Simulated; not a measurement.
**YZn₅ under compression: one row to predict**

The cell was reached from a generator's guess, though it ends in a space group that the part of the Crystallography Open Database at hand lists for this formula.

Computed with an electronic-structure code, DFT PBE, scalar-relativistic, plane waves, PAW. Plane waves to 420 eV, a 6×6×8 mesh through Γ for the 6-atom cell and 0.10 eV Gaussian smearing; no spin polarisation.

```
Y Zn
1.0
     5.31682    0.00000    0.00000
    -2.65841    4.60450    0.00000
     0.00000    0.00000    4.20270
Y Zn
1 5
Direct
  0.00000 0.00000 0.00000
  0.00000 0.50000 0.50000
  0.33333 0.66667 0.00000
  0.66667 0.33333 0.00000
  0.50000 0.00000 0.50000
  0.50000 0.50000 0.50000
```

The cell was set to several volumes, with shape and atoms relaxed at each where symmetry leaves them free. Pressure is positive in compression, and energies count from the lowest row. No row has a gap on its mesh.

| row | V (Å³/atom) | P (GPa) | ΔE (meV/atom) |
| --- | --- | --- | --- |
| 1 | 15.090 | 13.69 | 77.6 |
| 2 | 15.605 | ? | ? |
| 3 | 16.119 | 5.66 | 17.1 |
| 4 | 16.633 | 2.58 | 4.0 |
| 5 | 17.148 | -0.02 | 0.0 |
| 6 | 17.662 | -2.18 | 3.6 |
| 7 | 18.177 | -4.00 | 13.6 |
| 8 | 18.863 | -5.98 | 35.1 |

Task: Find B = −V·ΔP/ΔV from rows 4 and 6 and from rows 1 and 3, and from the two its slope B′ and its value B0 at zero pressure.

Result: Rows 4 and 6 give −(16.633 + 17.662)/2 × (-2.18 − (2.58))/(17.662 − 16.633) = 79.3 GPa at a mean pressure of 0.20 GPa. Rows 1 and 3 give −(15.090 + 16.119)/2 × (5.66 − (13.69))/(16.119 − 15.090) = 121.8 GPa at a mean pressure of 9.68 GPa. So B′ = (121.8 − 79.3)/(9.68 − (0.20)) = 4.48 and B0 = 79.3 − 4.48 × (0.20) = 78.4 GPa. A third-order Birch–Murnaghan fit to all the energies gives B0 = 78.7 GPa and B′ = 4.8.

Task: Estimate the pressure and energy of row 2.

Result: From row 5, V0 = 17.148 × (1 + (-0.02)/78.4) = 17.144 Å³/atom. Murnaghan's form P = (B0/B′)·[(V0/V)^B′ − 1] gives (78.4/4.48) × [(17.144/15.605)^4.48 − 1] = 9.17 GPa; the computed pressure is 9.32 GPa, so the estimate is off by -0.15 GPa. The work of compression from row 3, with the mean of the two pressures, gives ΔE = 17.1 + (9.17 + 5.66)/2 × (16.119 − 15.605)/160.2 × 1000 = 40.9 meV/atom (1 eV/Å³ = 160.2 GPa); the computed value is 40.9 meV/atom.

All volumes keep the k mesh of the relaxed cell. A later test with randomly moved atoms came back to the same energy, though modes that don't fit the test's cell weren't probed.

Wall time of the runs with 6 atoms in the input, where recorded: PBE fixed-volume relaxation (7 runs), 29 to 38 s each; PBE cell relaxation (2 runs), 19 to 57 s each. They ran on one thread of Intel Xeon Platinum 8259CL (Skylake/Cascade Lake). Launch command: `dft run input.yaml --threads 1 --pin off --max-ram 2560MiB --backend cpu --events-out ev --progress --plain --runs-dir out`. Each time covers all that its run computed. The hosts were shared with other jobs. The program was a development build.
